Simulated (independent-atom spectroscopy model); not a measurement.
X-ray reflectivity of NbN / Si

Calculated: specular X-ray reflectivity by Parratt recursion with Névot-Croce roughness and Henke factors; no beam divergence or background; θ is the grazing angle of incidence, not 2θ. Photon energy 8047.8 eV; layers from the top.

| layer | density (g/cm³) | thickness (nm) | roughness of its top (nm) |
| --- | --- | --- | --- |
| NbN | 8.02 | 14.6 | 0.36 |
| Si | 2.33 | substrate | 0.55 |

```csv
θ (°),log₁₀ R
0.1,-0.01
0.15,-0.02
0.2,-0.03
0.25,-0.04
0.3,-0.06
0.35,-0.12
0.4,-0.28
0.45,-0.86
0.5,-1.96
0.55,-1.35
0.6,-1.38
0.65,-1.76
0.7,-2.62
0.75,-2.58
0.8,-2.17
0.85,-2.15
0.9,-2.41
0.95,-3.01
1,-3.47
1.05,-2.94
1.1,-2.75
1.15,-2.84
1.2,-3.17
1.25,-3.80
1.3,-3.79
1.35,-3.39
1.4,-3.29
1.45,-3.41
1.5,-3.77
1.55,-4.30
1.6,-4.13
1.65,-3.84
1.7,-3.77
1.75,-3.92
1.8,-4.27
1.85,-4.66
1.9,-4.49
1.95,-4.27
2,-4.23
2.05,-4.38
2.1,-4.69
2.15,-4.98
2.2,-4.85
2.25,-4.68
2.3,-4.67
2.35,-4.81
2.4,-5.08
2.45,-5.29
2.5,-5.21
2.55,-5.09
2.6,-5.09
2.65,-5.23
2.7,-5.45
2.75,-5.61
2.8,-5.57
2.85,-5.50
2.9,-5.51
2.95,-5.63
3,-5.82
3.05,-5.95
```

The reflectivity stays below one half from 0.45° on. Away from its ends the grid shows 9 minima deeper than 0.02 in log₁₀ R, and log₁₀ R is -5.9 at 3.05°.
